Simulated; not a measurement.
ZnO (wurtzite), relaxed and computed with several functionals (plane waves, PAW). Much of their spread follows the volume that each gives.

```json
[
 {"functional": "LDA", "V (Å³/atom)": "11.33", "B₀ by P(V) fit (GPa)": "?"},
 {"functional": "PBE", "V (Å³/atom)": "12.33", "B₀ by P(V) fit (GPa)": "129"},
 {"functional": "HSE06", "V (Å³/atom)": "11.94", "B₀ by P(V) fit (GPa)": "145"},
 {"functional": "r²SCAN", "V (Å³/atom)": "11.81", "B₀ by P(V) fit (GPa)": "149"}
]
```

### Question
Fit a straight line to ln B₀ against ln V and predict the withheld value.

### Answer
Least squares on the 3 shown rows: ln B₀ = -3.41 × ln V + (13.427), with a scatter of 0 %. For LDA this gives 172. The run itself gave 161, outside the scatter: the line misses something about this case.

All cells were relaxed under the symmetry of their starts (and spin orders); stability against distortions was not tested throughout.

Potentials: the earlier of the program's two PAW sets. The files were generated under PBE; for other functionals the program regenerates the frozen cores, and for LDA and PBEsol the local potential too.

The program is a plane-wave DFT code.
